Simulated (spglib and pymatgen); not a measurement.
Simulated powder pattern, Cu Kα, λ = 1.54184 Å (kinematic, ideal powder, no thermal factors, no anomalous dispersion; the 14 strongest lines at most, above 1 %, up to 2θ = 90°):

```
2θ (°)  I/Imax (%)
------  ----------
33.86           36
34.58           15
36.14           50
37.37          100
39.34           83
44.24          7.0
47.10           16
53.47          8.5
60.11           34
64.45           20
68.46           15
72.18           37
72.95           13
74.23           12
```

Problem. To which candidate does the pattern belong?
(A) Li, Im-3m (No. 229), a = b = c = 3.4393 Å, α = β = γ = 90.00°
(B) Li, P6₃/mmc (No. 194), a = b = 3.0148 Å, c = 5.1083 Å, α = β = 90.00°, γ = 120.00°
(C) Li, Fm-3m (No. 225), a = b = c = 4.3337 Å, α = β = γ = 90.00°
(D) Li, R-3m, hexagonal axes (No. 166), a = b = 3.0787 Å, c = 22.3694 Å, α = β = 90.00°, γ = 120.00°

Solution. D, Li, R-3m, hexagonal axes (No. 166), a = b = 3.0787 Å, c = 22.3694 Å, α = β = 90.00°, γ = 120.00°

Other candidates: Li, DFT-relaxed, Materials Project mp-135; Li, DFT-relaxed, Materials Project mp-51; Li, DFT-relaxed, Materials Project mp-10173.

The structure is the DFT-relaxed one (GGA, GGA+U or r2SCAN) of Materials Project entry mp-1018134. (spglib and pymatgen; tolerance 0.01 Å.)
